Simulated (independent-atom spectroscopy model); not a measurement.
Simulated: specular X-ray reflectivity by Parratt recursion with Névot-Croce roughness and Henke factors; no beam divergence or background; θ is the grazing angle of incidence, not 2θ. Photon energy 8047.8 eV (λ = 1.5406 Å).

Q: A film of La lies on InP (density 4.81 g/cm³, roughness 0.75 nm). What thickness, density and surface roughness give this curve?

(θ (°), log₁₀ R): (0.080, -0.04), (0.110, -0.06), (0.140, -0.08), (0.170, -0.10), (0.200, -0.14), (0.230, -0.18), (0.260, -0.25), (0.290, -0.40), (0.320, -0.71), (0.350, -1.01), (0.380, -1.30), (0.410, -1.50), (0.440, -1.67), (0.470, -1.90), (0.500, -2.00), (0.530, -2.15), (0.560, -2.34), (0.590, -2.42), (0.620, -2.52), (0.650, -2.72), (0.680, -2.80), (0.710, -2.85), (0.740, -3.03), (0.770, -3.17), (0.800, -3.18), (0.830, -3.29), (0.860, -3.48), (0.890, -3.53), (0.920, -3.56), (0.950, -3.73), (0.980, -3.88), (1.010, -3.87), (1.040, -3.96), (1.070, -4.16), (1.100, -4.23), (1.130, -4.22), (1.160, -4.37), (1.190, -4.56), (1.220, -4.56), (1.250, -4.59), (1.280, -4.80), (1.310, -4.93), (1.340, -4.89), (1.370, -4.99), (1.400, -5.22), (1.430, -5.27), (1.460, -5.24), (1.490, -5.41), (1.520, -5.63), (1.550, -5.60)

A: The curve was made with thickness 39.1 nm, density 5.4 g/cm³ and roughness 0.88 nm. In a fit the fringe spacing fixes the thickness, the fringe contrast, and the critical angle where the film's is the higher one, the density, and the decay at high angle the roughness. Three successive clear minima on this grid, from 1.31° to 1.52°, give λ/(2Δsin θ) ≈ 42 nm without a refraction correction.
